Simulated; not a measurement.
## O-17 NMR of the central transition in NaC2NO3

Cell: a Materials Project structure (computed, not necessarily an observed phase).

Space group P2_1/c (No. 14); a = 3.5879, b = 5.3987, c = 21.6158 Å, β = 96.30°.

| site | Wyckoff | site symmetry | x | y | z |
| --- | --- | --- | --- | --- | --- |
| Na | 4e | 1 | 0.3091 | 0.7010 | 0.7977 |
| C5 | 4e | 1 | 0.7608 | 0.5029 | 0.5764 |
| C9 | 4e | 1 | 0.1138 | 0.7093 | 0.6607 |
| N | 4e | 1 | 0.9160 | 0.6882 | 0.5992 |
| O17 | 4e | 1 | 0.5981 | 0.3326 | 0.5524 |
| O21 | 4e | 1 | 0.1862 | 0.9256 | 0.6800 |
| O25 | 4e | 1 | 0.1937 | 0.5096 | 0.6905 |

One atom of each set is listed.

All values are calculated (DFT, PBE, plane waves and PAW, scalar-relativistic, 420 eV cutoff, Γ-centred 6×4×1 k-points, Fermi–Dirac smearing 0.02 eV), not measured.

O-17 has I = 5/2 and Q = -25.58 mb (Pyykkö 2018); at 23.5 T its Larmor frequency is ν₀ = 135.7 MHz. Only the quadrupole interaction is simulated: positions count from each site's isotropic chemical shift, and J coupling is left out, as are shift anisotropy and dipolar coupling, which fast spinning averages.

(1) Simulate the second-order pattern (fast magic-angle spinning, Gaussian broadening 0.4 kHz) of site O21 (1 C at 1.26 Å; also 3 Na at 2.35–2.81 Å).

Results:

(1) The calculation gives C_Q = 8.33 MHz and η = 0.61, so ν_Q = 1.25 MHz and the centre of gravity lies at -25.4 ppm (-3.45 kHz).

(offset (kHz), height): (-8.598, 0), (-8.369, 1), (-8.139, 4), (-7.910, 8), (-7.681, 9), (-7.451, 9), (-7.222, 9), (-6.993, 12), (-6.763, 18), (-6.534, 25), (-6.304, 27), (-6.075, 29), (-5.846, 30), (-5.616, 32), (-5.387, 34), (-5.158, 37), (-4.928, 42), (-4.699, 56), (-4.470, 88), (-4.240, 100), (-4.011, 85), (-3.781, 76), (-3.552, 75), (-3.323, 77), (-3.093, 85), (-2.864, 94), (-2.635, 85), (-2.405, 70), (-2.176, 61), (-1.946, 56), (-1.717, 52), (-1.488, 48), (-1.258, 45), (-1.029, 43), (-0.800, 41), (-0.570, 39), (-0.341, 31), (-0.111, 14), (0.118, 2), (0.347, 0)

The largest force is 0.6 eV/Å, so the atoms aren't at the calculated equilibrium and relaxing them would move these values.

Timing: the run behind this (28 atoms in its input) took 57 s of wall time on one thread of Arm Neoverse V2. Command: `dft run input.yaml --threads 1 --pin off --max-ram 2560MiB --backend cpu --events-out ev --progress --plain --runs-dir out`. The host was shared, so the time is rough. The program was a development build.
